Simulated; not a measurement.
YNbN$_{3}$:
```yaml
crystal:
  lattice:
    - [4.01089, 0.00000, 0.00000]
    - [0.00000, 4.01089, 0.00000]
    - [0.00000, 0.00000, 4.01089]
  atoms:
    - { symbol: Y, position: [0.00000, 0.00000, 0.00000] }
    - { symbol: Nb, position: [0.50000, 0.50000, 0.50000] }
    - { symbol: N, position: [0.50000, 0.50000, 0.00000] }
    - { symbol: N, position: [0.50000, 0.00000, 0.50000] }
    - { symbol: N, position: [0.00000, 0.50000, 0.50000] }
```

Relaxed with PBEsol. Special points in fractions of this cell's reciprocal vectors: Γ (0.000, 0.000, 0.000); X (0.000, 0.500, 0.000); M (0.500, 0.500, 0.000); R (0.500, 0.500, 0.500).

Task: List the band energies nearest the Fermi level at these points for PBEsol with spin–orbit coupling (plane waves, PAW).

Result: In eV from the Fermi level; about four levels below and three above (degenerate sets whole), none deeper than 8.9 eV; points with the same levels are listed once.

```json
[
 {"k": "Γ", "below": "-0.91 -0.91 -0.91 -0.91 -0.90 -0.90", "above": "0.38 0.38 0.47 0.47 0.47 0.47"},
 {"k": "X", "below": "-2.68 -2.68 -2.54 -2.54", "above": "0.12 0.12 0.25 0.25"},
 {"k": "M", "below": "-1.78 -1.78 -0.47 -0.47", "above": "0.43 0.43 3.27 3.27"},
 {"k": "R", "below": "-4.86 -4.86 -4.86 -4.86 -4.38 -4.38", "above": "0.73 0.73 0.74 0.74 0.74 0.74"}
]
```

Space group Pm-3m (cubic perovskite). The start of the workflow was typed in or built on a structure type; neither database checked (COD, Materials Project) lists it. Whether it is the stable phase at ambient conditions was not checked. Symmetry was held in the PBEsol relaxation. At this level the phase is dynamically unstable (imaginary phonons). The workflow began spin-polarised and lost its moments.

Potentials: the earlier of the program's two PAW sets. The files were generated under PBE; for other functionals the program regenerates the frozen cores, and for LDA and PBEsol the local potential too.
